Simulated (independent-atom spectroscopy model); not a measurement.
**Angle-resolved photoemission from 8.3 nm Ti on Si**

Calculated: angle-resolved photoelectron peak ratio of a uniform film on a substrate, with effective attenuation lengths from TPP-2M inelastic mean free paths (nominal band gaps) corrected for elastic scattering by the single-scattering albedo, Dirac-Hartree-Slater cross sections, magic-angle geometry in the dipole approximation. Angles are from the surface normal. Film Ti (4.42 g/cm³) on Si (2.33 g/cm³), photon energy 1486.7 eV, peaks Ti 2p3/2 (film) and Si 2s (substrate).

Attenuation lengths: 1.84 nm for the film peak in the film, 2.31 nm for the substrate peak in the film and 2.75 nm in the substrate.

The ratio is R = R∞·[1 − exp(−d/(L_f cos θ))]/exp(−d/(L_s cos θ)), with L_f and L_s the first two lengths and R∞ = 3.971 the ratio of the bulk signals, which holds the third.

```
emission angle (°)  film/substrate ratio
                 0                   144
                10                   152
                20                   181
                30                   252
```
